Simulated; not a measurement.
Relaxed-ion elastic tensor of AlB2 in space group P6/mmm (No. 191; Al on 1a, B on 2d) in GPa (Voigt order), DFT-PBEsol with PAW potentials; density 3.18 g/cm³, 8.47 Å³ per atom.

```
      1     2    3     4     5    6
-  ----  ----  ---  ----  ----  ---
1   572  97.9  6.2   0.0   0.0  0.0
2  97.9   572  6.2   0.0   0.0  0.0
3   6.2   6.2  396   0.0   0.0  0.0
4   0.0   0.0  0.0  45.3   0.0  0.0
5   0.0   0.0  0.0   0.0  45.3  0.0
6   0.0   0.0  0.0   0.0   0.0  237
```

Question: Is the crystal mechanically stable?

Answer: Yes: the smallest eigenvalue of C is 45.3 GPa.

Question: Work out the Voigt, Reuss and Hill averages.

Answer: K_V = 196, K_R = 185, K_H = 190; G_V = 161, G_R = 87.7, G_H = 124 GPa.

Question: Give Young's modulus, Poisson's ratio, Pugh's ratio and the universal anisotropy index.

Answer: E = 9KG/(3K + G) = 306 GPa; ν = 0.23; K/G = 1.53 (brittle by the Pugh limit of 1.75); A_U = 5G_V/G_R + K_V/K_R − 6 = 4.23.

Question: Estimate the sound speeds and the Debye temperature.

Answer: v_l = √((K + 4G/3)/ρ) = 10600 m/s, v_t = √(G/ρ) = 6250 m/s, mean 6930 m/s; Θ = (h/k)(3n/4πV)^(1/3) v_m = 1010 K.

Question: How much does each axis shrink under pressure?

Answer: Linear compressibilities β_i = Σ_j S_ij (j = 1 to 3): x 1.5, y 1.5, z 2.5 per TPa.

The PBEsol relaxation kept the symmetry of its start. As this level gives no gap, shear constants depend on the k-mesh and smearing (Fermi–Dirac, 0.1 eV here).

Potentials: the earlier of the program's two PAW sets. The files were generated under PBE; for other functionals the program regenerates the frozen cores, and for LDA and PBEsol the local potential too.
